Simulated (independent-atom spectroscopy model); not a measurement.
## X-ray reflectivity of SrTiO₃ / Nb / WSe₂ / BaTiO₃ / SiC

Simulated: specular X-ray reflectivity by Parratt recursion with Névot-Croce roughness and Henke factors; no beam divergence or background; θ is the grazing angle of incidence, not 2θ. Photon energy 8047.8 eV; layers from the top.

```
 layer  density (g/cm³)  thickness (nm)  roughness of its top (nm)
SrTiO₃             5.06            29.5                       0.73
    Nb             7.56            3.05                       0.11
  WSe₂             8.75            7.29                       0.76
BaTiO₃             5.37            1.66                       0.21
   SiC             3.21       substrate                       0.11
```

(θ (°), log₁₀ R): (0.070, -0.01), (0.090, -0.01), (0.110, -0.02), (0.130, -0.02), (0.150, -0.02), (0.170, -0.03), (0.190, -0.03), (0.210, -0.04), (0.230, -0.04), (0.250, -0.05), (0.270, -0.07), (0.290, -0.10), (0.310, -0.18), (0.330, -0.98), (0.350, -0.44), (0.370, -0.51), (0.390, -1.56), (0.410, -0.93), (0.430, -0.76), (0.450, -1.09), (0.470, -2.47), (0.490, -1.83), (0.510, -1.53), (0.530, -1.80), (0.550, -2.37), (0.570, -2.12), (0.590, -2.00), (0.610, -2.35), (0.630, -4.30), (0.650, -2.42), (0.670, -2.01), (0.690, -2.01), (0.710, -2.34), (0.730, -3.36), (0.750, -3.07), (0.770, -2.49), (0.790, -2.41), (0.810, -2.65), (0.830, -3.27), (0.850, -3.72), (0.870, -3.23), (0.890, -3.20), (0.910, -3.58), (0.930, -3.75), (0.950, -3.22), (0.970, -2.99), (0.990, -3.06), (1.010, -3.47), (1.030, -4.64), (1.050, -3.66), (1.070, -3.20), (1.090, -3.10), (1.110, -3.25), (1.130, -3.69), (1.150, -4.89), (1.170, -4.34), (1.190, -3.82), (1.210, -3.72), (1.230, -3.82), (1.250, -4.02)

The reflectivity stays below one half from 0.33° on. Away from its ends the grid shows 10 minima deeper than 0.02 in log₁₀ R, and log₁₀ R is -4.0 at 1.25°.
